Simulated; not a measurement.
CuCl:
```
CuCl
1.0
    0.00000     2.67873     2.67873
    2.67873     0.00000     2.67873
    2.67873     2.67873     0.00000
Cu Cl
1 1
Direct
  0.00000   0.00000   0.00000
  0.75000   0.75000   0.75000
```

Relaxed with r²SCAN. Special points in fractions of this cell's reciprocal vectors: Γ (0.000, 0.000, 0.000); X (0.500, 0.000, 0.500); U (0.625, 0.250, 0.625); K (0.375, 0.375, 0.750); L (0.500, 0.500, 0.500); W (0.500, 0.250, 0.750).

Q: List the band energies nearest the valence-band maximum at these points for r²SCAN (plane waves, PAW).

A: In eV from the valence-band maximum; about four levels below and three above (degenerate sets whole), none deeper than 8.9 eV; … stands for higher levels left out; points with the same levels are listed once.

```csv
k,below,above
Γ,-1.58 -1.58 0.00 0.00 0.00,0.97 …
X,-1.44 -1.37 -1.18 -1.18,3.65 4.86 9.39
U,-1.50 -1.41 -1.08 -0.94,4.49 5.61 8.49
L,-1.50 -1.50 -1.44 -0.60 -0.60,3.35 7.30 …
W,-1.67 -1.38 -1.18 -0.84,5.29 5.85 7.96
```

Space group F-43m (zinc blende). Symmetry was held in the r²SCAN relaxation; phonons on a q-mesh show no instability. No spin polarisation was allowed.

Potentials: the later of the program's two PAW sets.
